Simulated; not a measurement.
Consider the following.

MoPd:
```cif
data_MoPd
_chemical_formula_sum 'Pd1 Mo1'
_space_group_name_H-M_alt 'P 1'
_space_group_IT_number 1
_cell_length_a 2.68274
_cell_length_b 2.68274
_cell_length_c 4.08596
_cell_angle_alpha 90.000
_cell_angle_beta 90.000
_cell_angle_gamma 90.000
loop_
_space_group_symop_operation_xyz
  'x, y, z'
loop_
_atom_site_label
_atom_site_type_symbol
_atom_site_fract_x
_atom_site_fract_y
_atom_site_fract_z
_atom_site_occupancy
Pd1 Pd 0.00000 0.00000 0.00000 1
Mo1 Mo 0.50000 0.50000 0.50000 1
```

This is the PBEsol-relaxed structure.

Task: All from the unnamed program at the PBEsol level (PAW), unless another level is named. Estimate the density of states at the Fermi level.

Result: 0.84 states/eV per atom (mean over ±0.08 eV).

Task: Predict the formation energy from the elements (no fitted shifts).

Result: -1.1 kJ/mol of atoms.

Task: What about the gap with spin–orbit coupling?

Result: none (metallic).

Space group P4/mmm (L1₀ or tetragonal B2). The start of the workflow was typed in or built on a structure type; neither database checked (COD, Materials Project) lists it. Whether it is the stable phase at ambient conditions was not checked. The PBEsol relaxation kept the symmetry of its start; of distortions, only those at the zone centre were tested. No spin polarisation was allowed. The references are the lowest solids computed at this level, not always the standard phases. Scalar-relativistic: spin–orbit coupling is off unless named, which matters more the heavier the elements.

Potentials: the earlier of the program's two PAW sets. The files were generated under PBE; for other functionals the program regenerates the frozen cores, and for LDA and PBEsol the local potential too.
